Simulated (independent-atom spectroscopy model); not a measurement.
**X-ray reflectivity of Ru / Cr / GaAs / InP**

Model calculation of the specular X-ray reflectivity by Parratt recursion with Névot-Croce roughness and Henke factors; no beam divergence or background; θ is the grazing angle of incidence, not 2θ. Photon energy 8047.8 eV; layers from the top.

```tsv
layer	density (g/cm³)	thickness (nm)	roughness of its top (nm)
Ru	11.01	21.9	0.97
Cr	6.12	3.17	0.74
GaAs	4.61	3.44	0.23
InP	4.81	substrate	0.81
```

(θ (°), log₁₀ R): (0.080, -0.01), (0.110, -0.02), (0.140, -0.02), (0.170, -0.03), (0.200, -0.03), (0.230, -0.04), (0.260, -0.05), (0.290, -0.06), (0.320, -0.07), (0.350, -0.09), (0.380, -0.11), (0.410, -0.15), (0.440, -0.25), (0.470, -0.61), (0.500, -1.03), (0.530, -0.95), (0.560, -1.26), (0.590, -1.82), (0.620, -1.75), (0.650, -1.65), (0.680, -1.80), (0.710, -2.15), (0.740, -2.46), (0.770, -2.46), (0.800, -2.42), (0.830, -2.46), (0.860, -2.58), (0.890, -2.80), (0.920, -3.14), (0.950, -3.36), (0.980, -3.16), (1.010, -3.00), (1.040, -3.03), (1.070, -3.30), (1.100, -3.95), (1.130, -4.46), (1.160, -3.68), (1.190, -3.43), (1.220, -3.46), (1.250, -3.76), (1.280, -4.53), (1.310, -5.09), (1.340, -4.11), (1.370, -3.86), (1.400, -3.89), (1.430, -4.16), (1.460, -4.77), (1.490, -5.05), (1.520, -4.49), (1.550, -4.29), (1.580, -4.33), (1.610, -4.59), (1.640, -5.06), (1.670, -5.20), (1.700, -4.89), (1.730, -4.77), (1.760, -4.85), (1.790, -5.13), (1.820, -5.52), (1.850, -5.55)

The reflectivity stays below one half from 0.47° on. Away from its ends the grid shows 8 minima deeper than 0.02 in log₁₀ R, and log₁₀ R is -5.6 at 1.85°.
